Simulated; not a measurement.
GdO:
```
GdO
1.0
    0.00000     2.67989     2.67989
    2.67989     0.00000     2.67989
    2.67989     2.67989     0.00000
Gd O
1 1
Direct
  0.00000   0.00000   0.00000
  0.75000   0.75000   0.75000
```
Starting moments (μB, in the order of the atoms Gd O): 7.8 0.1.

Relaxed with r²SCAN. Special points in fractions of this cell's reciprocal vectors: Γ (0.000, 0.000, 0.000); X (0.500, 0.000, 0.500); U (0.625, 0.250, 0.625); K (0.375, 0.375, 0.750); L (0.500, 0.500, 0.500); W (0.500, 0.250, 0.750).

**Question.** List the band energies nearest the Fermi level at these points for r²SCAN (plane waves, PAW).

**Answer.** In eV from the Fermi level; about four levels below and three above (degenerate sets whole), none deeper than 8.9 eV; … stands for higher levels left out; points with the same levels are listed once.

```tsv
k	below	above
Γ ↑	-5.38 -5.38 -5.38 -2.32	2.83 2.83 …
X ↑	-5.51 -4.57 -4.57 -1.20	1.26 4.42 4.81 4.81
U ↑	-5.56 -4.73 -4.64 -1.20	1.35 3.04 5.13
L ↑	-5.37 -5.15 -5.15 -0.01	2.68 2.68 3.44
W ↑	-5.61 -4.81 -4.56 -1.22	0.91 3.58 4.52
Γ ↓	-5.79 -5.79 -5.79 -0.80	1.34 1.34 1.34
X ↓	-6.29 -4.61 -4.61	1.04 1.07 1.34
U ↓	-5.85 -4.85 -4.82	1.04 1.13 1.34
L ↓	-5.37 -5.37 -5.24	0.96 1.22 1.36 1.36
W ↓	-5.47 -5.38 -4.63	1.10 1.12 1.34
```

Space group F-43m (zinc blende). The workflow started from an entry of the Crystallography Open Database (COD). Its standing as an ambient phase is unchecked. The cell was relaxed with r²SCAN under the symmetry of its start; whether a distortion lowers the energy is not shown. Magnetic state: ferromagnetic, the only order run, not a proven ground state. The cell computed holds one magnetic atom, so no antiferromagnetic order was within reach. Caveat: open 4f shells can settle in a state that is not the lowest. Other orbital occupations within this spin state were not tried. No Hubbard U is applied. The compound may be a true metal, but semilocal functionals without U, or a wrong spin order, can also close a gap. Scalar-relativistic: spin–orbit coupling is off unless named, which matters more the heavier the elements.

Potentials: the later of the program's two PAW sets.
